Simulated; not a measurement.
La$_{2}$O$_{3}$ (bixbyite, Ia-3) under volume change, PBEsol (plane waves, PAW), atoms relaxed at each volume in a fixed cubic cell.

| V (Å³/atom) | E − E(relaxed) (meV/atom) | P (GPa) | gap on the k-mesh (eV) |
|---|---|---|---|
| 16.332 | 64.9 | 14.02 | 3.39 |
| 16.871 | ___ | ___ | ___ |
| 17.409 | 6.4 | 3.93 | 3.42 |
| 17.948 | 0.0 | 0.00 | 3.42 |
| 18.486 | 5.7 | -3.32 | 3.42 |
| 19.025 | 21.6 | -6.06 | 3.42 |
| 19.563 | ___ | ___ | ___ |

Question: Fill in the missing entries.

Answer: 
- 16.871, E − E(relaxed) (meV/atom): 27.2
- 16.871, P (GPa): 8.57
- 16.871, gap on the k-mesh (eV): 3.41
- 19.563, E − E(relaxed) (meV/atom): 45.8
- 19.563, P (GPa): -8.25
- 19.563, gap on the k-mesh (eV): 3.43

Question: What does a third-order Birch–Murnaghan fit give for V₀, B₀ and B′?

Answer: V₀ = 17.95 Å³/atom, B₀ = 119 GPa, B′ = 4.8.

The first step of the workflow began from a Materials Project structure, measured or hypothetical; the Crystallography Open Database files this formula in space group No. 206, but the cells were not matched. It is not the phase usual at ambient conditions (space group No. 164). The PBEsol relaxation kept the symmetry of its start; whether a distortion lowers the energy is not shown. Spin–orbit coupling is left out wherever it is not named.

Potentials: the earlier of the program's two PAW sets. The files were generated under PBE; for other functionals the program regenerates the frozen cores, and for LDA and PBEsol the local potential too.
